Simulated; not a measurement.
## ThGe₃ (TiAl3-type structure)

Method: PBEsol, scalar-relativistic; no spin polarisation; PAW, 420 eV, Γ-centred 10×10×10 mesh, 0.05 eV Gaussian smearing; PAW files: the program's generated set soft_2.

```xyz
4
Lattice="-2.0893 2.0893 4.8027 2.0893 -2.0893 4.8027 2.0893 2.0893 -4.8027" Properties=species:S:1:pos:R:3 pbc="T T T"
Th    0.0000    0.0000    0.0000
Ge    0.0000    0.0000    4.8027
Ge    0.0000    2.0893    2.4014
Ge    2.0893    0.0000    2.4014
```

The start was a prototype's sites filled with these elements, not a measured cell.

The cell above was scaled in volume, and shape and atoms were relaxed at each volume within its symmetry. Energies are counted from the cell above.

```csv
V (Å³/atom),ΔE (meV/atom),P (GPa)
20.13,9.6,3.8
20.55,2.3,1.8
20.97,0.0,0.0
21.38,2.3,-1.7
21.80,8.6,-3.2
```

Question: What do the points give for the equilibrium volume, the bulk modulus and its pressure derivative (third-order Birch–Murnaghan)?

Answer: V0 = 20.96 Å³/atom, B0 = 87 GPa, B0′ = 3.6.

B0·V0 = 86.9 GPa × 20.96 Å³ = 11.37 eV/atom sets the scale: near the minimum ΔE ≈ ½ B0 V0 x², with x = V/V0 − 1, and a pressure of 0.9 GPa squeezes the volume by about 1 %. At the ends of the curve: x = −4.0 % predicts 9.0 meV/atom and the run gives 9.6; x = +4.0 % predicts 9.2 meV/atom and the run gives 8.6. The lopsidedness is anharmonic: atoms resist being pushed together more than being pulled apart.

For elements this heavy, spin–orbit coupling would shift levels and gaps; it isn't included here. The run is a metal.

Wall times with 4 atoms in the input, where recorded: PBEsol fixed-volume relaxation (2 runs), 32 to 35 s each; PBEsol single point, 36 s. They ran on 4 threads (processor not recorded). Launch command: `dft run input.yaml --threads 4 --pin off --max-ram 4096MiB --backend cpu --events-out ev --progress --plain --runs-dir out`. Each time covers all that its run computed. The program was a development build.
